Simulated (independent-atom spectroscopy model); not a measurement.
X-ray fluorescence of Ba₃GaN₃

Material: Ba₃GaN₃, density 5.313 g/cm³ (from a DFT-relaxed cell). Calculated with the Sherman equation for a thick sample under monochromatic light: primary fluorescence only, ideal detector. Only a fixed set of main lines is modelled (Kα, Kβ; from Sc Lℓ, Lη, Lα, Lβ1-4,6,15, Lγ1-3; from Gd Mα and Mβ, which are rough), and Siegbahn partners within 80 eV are merged at their weighted mean. Lines under 1 keV or 0.3 % are left out.

Conditions: 12 keV photons, incidence 60°, take-off 40° from the surface.

```
energy (keV)  assignment  relative intensity  depth (μm)
       3.954       Ba Lℓ                0.86         2.5
       4.331       Ba Lη                0.42         3.0
       4.465    Ba Lα1,2                28.5         3.2
       4.827      Ba Lβ1                18.8         3.7
       4.897    Ba Lβ3,4                 8.7         3.8
       4.994      Ba Lβ6                0.31         4.0
       5.157   Ba Lβ2,15                 5.9         4.2
       5.531      Ba Lγ1                 1.9         2.3
       5.804    Ba Lγ2,3                 1.0         2.0
       9.243    Ga Kα1,2               100.0         4.5
      10.263    Ga Kβ1,3                16.9         5.4
```

The depth is the 1/e sampling depth of each line in this geometry.

No peak is listed for N: its lines are not excited, lie outside the range or fall under the cut.
